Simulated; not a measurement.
Ca:
```xyz
1
Lattice="-2.2157 2.2157 2.2057 2.2157 -2.2157 2.2057 2.2157 2.2157 -2.2057" Properties=species:S:1:pos:R:3 pbc="T T T"
Ca     0.0000     0.0000     2.2057
```

This is the r²SCAN-relaxed structure. Cartesian axes are those of the cell as given.

Problem. All from r²SCAN in a plane-wave PAW code, unless another level is named. Give the bulk modulus (Birch–Murnaghan fit).

Solution. 17.5 GPa.

Problem. Predict the elastic constants (relaxed ions, GPa).

Solution. C11 = 18.5, C12 = 17.4, C13 = 17.0, C33 = 18.8, C44 = 14.8, C66 = 15.2.

Space group I4/mmm (nearly bcc (W type)). The first step of the workflow began from a Materials Project structure, measured or hypothetical; the Crystallography Open Database files this formula in space group No. 229, but the cells were not matched. It is not the phase usual at ambient conditions (space group No. 225). The cell lies within 0.08 Å of space group Im-3m (bcc (W type)), so the lower symmetry may be a remainder of the relaxation. The r²SCAN relaxation kept the symmetry of its start; its stability against distortions is not shown here. As this level gives no gap, shear constants depend on the k-mesh and smearing (Fermi–Dirac, 0.1 eV here).

Potentials: the later of the program's two PAW sets.
